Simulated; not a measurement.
NbN (rock salt)

```xyz
2
Lattice="0.0000 2.2106 2.2106 2.2106 0.0000 2.2106 2.2106 2.2106 0.0000" Properties=species:S:1:pos:R:3 pbc="T T T"
N      0.0000     0.0000     0.0000
Nb     2.2106     2.2106     2.2106
```

In this cell atom 1 (N, nearest neighbour Nb at 2.211 Å; its periodic images, 3.1 Å or more away, move with it) is moved by u·(0.707, 0.707, 0.000) + v·(0.000, 0.000, 1.000); the rest is frozen.

These are PBE (plane waves to 420 eV, PAW, scalar-relativistic) values and carry that method's errors. k mesh 15×15×15 (Γ-centred), Fermi-Dirac smearing 0.05 eV. E stands for the smeared free energy. Points where atoms come too close for the PAW data are left out (x in tables, blank in figures). With partly filled bands, energies and forces of such displacements shift with the k mesh and the smearing. NbN is run without spin polarisation. NbN was relaxed with its symmetry unable to fall. This is a high-temperature form of NbN. ΔE is measured from the undisplaced structure. Axes are in Å.

Question: Predict the ΔE (meV/cell) at all points of the grid u = -0.550, -0.367, -0.183, 0.000, 0.183, 0.367, 0.550 by v = -0.550, -0.367, -0.183, 0.000, 0.183, 0.367, 0.550.

Answer: ΔE (meV/cell), with u across and v down:

```
v \ u   -0.550  -0.367  -0.183  0.000  0.183  0.367  0.550
------  ------  ------  ------  -----  -----  -----  -----
-0.550       x       x       x      x      x      x      x
-0.367    1737    1101     760    641    760   1101   1737
-0.183    1428     666     258    127    258    666   1428
0.000     1358     560     122      0    122    560   1358
0.183     1428     666     258    127    258    666   1428
0.367     1737    1101     760    641    760   1101   1737
0.550        x       x       x      x      x      x      x
```

(A displaced cell: forces are minus the slopes of the energy, force constants its curvatures, and phonons follow from these.)
